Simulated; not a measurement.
OsC:
```xyz
2
Lattice="0.0000 2.1760 2.1760 2.1760 0.0000 2.1760 2.1760 2.1760 0.0000" Properties=species:S:1:pos:R:3 pbc="T T T"
Os     0.0000     0.0000     0.0000
C      2.1760     2.1760     2.1760
```

Relaxed with PBE. Special points in fractions of this cell's reciprocal vectors: Γ (0.000, 0.000, 0.000); X (0.500, 0.000, 0.500); U (0.625, 0.250, 0.625); K (0.375, 0.375, 0.750); L (0.500, 0.500, 0.500); W (0.500, 0.250, 0.750).

**Question.** List the band energies nearest the Fermi level at these points for the unnamed program at the PBE level (PAW).

**Answer.** In eV from the Fermi level; about four levels below and three above (degenerate sets whole), none deeper than 8.9 eV; … stands for higher levels left out; points with the same levels are listed once.

```json
[
 {"k": "Γ", "below": "-2.31 -2.31 -0.87 -0.87 -0.87", "above": "…"},
 {"k": "X", "below": "-5.88 -2.54 -2.54 -0.87", "above": "0.35 0.35 …"},
 {"k": "U", "below": "-6.22 -5.26 -2.24 -0.26", "above": "0.98 3.07 …"},
 {"k": "L", "below": "-6.90 -6.90 -0.58 -0.58", "above": "0.90 5.47 …"},
 {"k": "W", "below": "-6.35 -6.35 -0.33 -0.33", "above": "0.36 1.89 …"}
]
```

Space group Fm-3m (rock salt). The start of the workflow was typed in or built on a structure type; neither database checked (COD, Materials Project) lists it. Its standing as an ambient phase is unchecked. The PBE relaxation kept the symmetry of its start; whether a distortion lowers the energy is not shown. The run is not spin-polarised. Its formation energy is positive at this level, so the cell may be metastable or incomplete. Scalar-relativistic: spin–orbit coupling is off unless named, which matters more the heavier the elements.

Potentials: the earlier of the program's two PAW sets.
